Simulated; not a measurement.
SnF2 in space group P4_12_12 (No. 92; Sn on 4a, F on 8b) under volume change, DFT-r²SCAN with PAW potentials, shape and atoms relaxed at each volume.

```tsv
V (Å³/atom)	E − E(relaxed) (meV/atom)	P (GPa)	gap on the k-mesh (eV)
16.675	9.6	2.21	3.62
17.225	3.8	1.24	3.63
17.775	0.9	0.51	3.65
18.325	0.0	0.01	3.66
18.874	0.7	-0.36	3.68
19.424	2.3	-0.60	3.70
19.974	4.6	-0.69	3.75
```

**Question.** What does a third-order Birch–Murnaghan fit give for V₀, B₀ and B′?

**Answer.** V₀ = 18.32 Å³/atom, B₀ = 14.2 GPa, B′ = 11.6.

**Question.** How does the gap respond to volume, on average over the whole range of the table?

**Answer.** A straight line through all seven points gives dE_g/d ln V ≈ 0.7 eV (for the gap sampled on this mesh): the gap widens on expansion and narrows under pressure. The slope isn't constant: it is smaller near equilibrium and steepest at the largest volumes.

The workflow started from a Materials Project entry (that database holds measured and hypothetical structures alike); the Crystallography Open Database copy checked does not list it. COD files the formula under space group No. 15, 19, so this cell is another polymorph or a model. Whether it is the stable phase at ambient conditions was not checked. The cell was relaxed with r²SCAN under the symmetry of its start; whether a distortion lowers the energy is not shown. Scalar-relativistic: spin–orbit coupling is off unless named, which matters more the heavier the elements.

Potentials: the later of the program's two PAW sets.
